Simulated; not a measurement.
Relaxed Sn (beta-Sn type, space group I4_1/amd):

```
CELL_PARAMETERS angstrom
     -2.91651     2.91651     1.57919
      2.91651    -2.91651     1.57919
      2.91651     2.91651    -1.57919
ATOMIC_POSITIONS crystal
  Sn 0.75000 0.25000 0.50000
  Sn 0.00000 0.00000 0.00000
```

Scan: atom 2 (Sn, nearest neighbour Sn at 3.022 Å; its periodic images, the closest 3.158 Å away along c, move with it) is displaced towards the nearest neighbour, direction (0.000, -0.965, 0.261) in Cartesian axes, by s. The other atoms stay.

Method: PBEsol (plane waves to 420 eV, PAW, scalar-relativistic). k mesh 13×13×13 (Γ-centred), Fermi-Dirac smearing 0.05 eV. E stands for the smeared free energy. With partly filled bands, energies and forces of such displacements shift with the k mesh and the smearing. Sn was relaxed with its symmetry unable to fall. ΔE is measured from the undisplaced structure. The last digit holds for this mesh only.

```json
[
 {"s (Å)": "-0.910", "ΔE (meV/cell)": "2190.1"},
 {"s (Å)": "-0.728", "ΔE (meV/cell)": "1192.8"},
 {"s (Å)": "-0.546", "ΔE (meV/cell)": "587.3"},
 {"s (Å)": "-0.364", "ΔE (meV/cell)": "withheld"},
 {"s (Å)": "-0.182", "ΔE (meV/cell)": "57.7"},
 {"s (Å)": "0.000", "ΔE (meV/cell)": "0.0"},
 {"s (Å)": "0.182", "ΔE (meV/cell)": "66.7"},
 {"s (Å)": "0.364", "ΔE (meV/cell)": "314.1"},
 {"s (Å)": "0.546", "ΔE (meV/cell)": "881.6"},
 {"s (Å)": "0.728", "ΔE (meV/cell)": "2011.7"},
 {"s (Å)": "0.910", "ΔE (meV/cell)": "4125.5"}
]
```

Problem. Fit a polynomial form (powers 2, 3, 4) to the given rows and predict ΔE at s = -0.364.

Solution. Least squares on the 10 given rows: ΔE = (1658)·s² + (1226)·s³ + (2600)·s⁴, in meV/cell with s in Å; root-mean-square residual 42.24 meV/cell. At -0.364 the fit gives 206.2 meV/cell; the calculation gives 236.3 meV/cell, so the interpolation is off by -30.1 (-12.7 %). The quadratic term alone would give 219.7 meV/cell.

(For displaced atoms, the force is minus the slope of the energy, and its curvature is a force constant, which sets phonon frequencies.)
